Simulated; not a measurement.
MgSe:
```
MgSe
1.0
    4.25696     0.00000     0.00000
   -2.12848     3.68664     0.00000
    0.00000     0.00000     6.86484
Mg Se
2 2
Cartesian
  2.12848   1.22888   3.41900
  0.00000   2.45776   6.85142
  2.12848   1.22888   6.02015
  0.00000   2.45776   2.58773
```

Relaxed with PBE. Special points in fractions of this cell's reciprocal vectors: Γ (0.000, 0.000, 0.000); M (0.500, 0.000, 0.000); K (0.333, 0.333, 0.000); A (0.000, 0.000, 0.500); L (0.500, 0.000, 0.500); H (0.333, 0.333, 0.500).

**Question.** List the band energies nearest the valence-band maximum at these points for plane-wave PAW PBE.

**Answer.** In eV from the valence-band maximum; about four levels below and three above (degenerate sets whole), none deeper than 8.9 eV; points with the same levels are listed once.

```tsv
k	below	above
Γ	-0.50 -0.50 -0.07 -0.07 0.00	2.56 3.85 6.75 6.75
M	-1.86 -1.18 -0.92 -0.43	4.17 4.64 5.11
K	-2.34 -1.33 -1.33 -1.31	4.42 6.71 6.71
A	-0.29 -0.29 -0.29 -0.29	4.07 4.07 6.89 6.89
L	-0.84 -0.84 -0.82 -0.82	4.04 4.04 5.55 5.55
H	-1.90 -1.90 -0.55 -0.55	4.98 4.98 5.97 5.97
```

Space group P6_3mc (wurtzite). The workflow started from a Materials Project entry (that database holds measured and hypothetical structures alike); the Crystallography Open Database copy checked does not list it. COD files the formula under space group No. 225, so this cell is another polymorph or a model. Its standing as an ambient phase is unchecked. The cell was relaxed with PBE under the symmetry of its start; whether a distortion lowers the energy is not shown. Spin–orbit coupling is left out wherever it is not named.

Potentials: the earlier of the program's two PAW sets.
